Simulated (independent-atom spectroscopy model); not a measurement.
DyCuPb: ion backscattering

Material: DyCuPb, density 10.801 g/cm³ (from a DFT-relaxed cell). Calculated for a thin film: kinematic factor at the mean atomic weight, Rutherford cross section in the laboratory frame with L'Ecuyer screening, area = atoms × cross section. Energy loss, isotope splitting and nuclear resonances are left out, resolution is ideal, and atoms about as light as the ion give no peak.

Conditions: 1 MeV ⁴He ions, scattering angle 150°.

```
energy (keV)  assignment  relative intensity  kinematic factor  cross section (b/sr)
         790          Cu                12.8            0.7903                  4.93
         912          Dy                65.3            0.9122                  25.2
         930          Pb               100.0            0.9304                  38.6
```
